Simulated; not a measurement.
Question: HfSiO4 in space group I4_1/amd (No. 141; Hf on 4a, Si on 4b, O on 16h) is relaxed with DFT-r²SCAN with PAW potentials. What lattice parameters of the conventional cell result?

Answer: a = 6.582 Å, c = 5.972 Å.

Question: Give the free coordinates with the occupied sites.

Answer: In one choice of origin and axes:

```csv
atom,site,symmetry,x,y,z
Hf,4a,-4m2,0.0000,0.0000,0.0000
Si,4b,-4m2,0.0000,0.0000,0.5000
O,16h,.m.,0.3154,0.0000,0.0699
```

Question: Is it a metal or does it have a gap at this level?

Answer: A gap of 6.00 eV, indirect.

The r²SCAN relaxation kept the symmetry of its start. No spin polarisation was allowed. Spin–orbit coupling is left out wherever it is not named.

Potentials: the earlier of the program's two PAW sets.
